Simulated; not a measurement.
Bi2Mo (C2/m), relaxed with PBEsol (plane waves, PAW): a = 10.6247 Å, b = 3.6765 Å, c = 8.3324 Å, α = γ = 90.00°, β = 119.81°.

```
Item            Result
--------------  ------
ΔH_f (eV/atom)    0.32
```

Question: The same phase is relaxed and computed with PBE in the same code. What are the cell and these values now?

Answer: a = 10.8349 Å, b = 3.7396 Å, c = 8.4530 Å, α = γ = 90.00°, β = 120.08°.

* **ΔH_f (eV/atom)**: 0.37

Typed or built starts, not in the databases checked: Bi2Mo, C2/m (Mo on 4i, Bi on 4i, Bi on 4i). All cells were relaxed under the symmetry of their starts (and spin orders); stability against distortions was not tested throughout. Named crystals with no word on spin ran without spin polarisation. Spin–orbit coupling is left out wherever it is not named.

Potentials: the earlier of the program's two PAW sets. The files were generated under PBE; for other functionals the program regenerates the frozen cores, and for LDA and PBEsol the local potential too.

The program is a plane-wave DFT code.

Formation energies count from the lowest solids of the elements computed at the same level, not from gases.
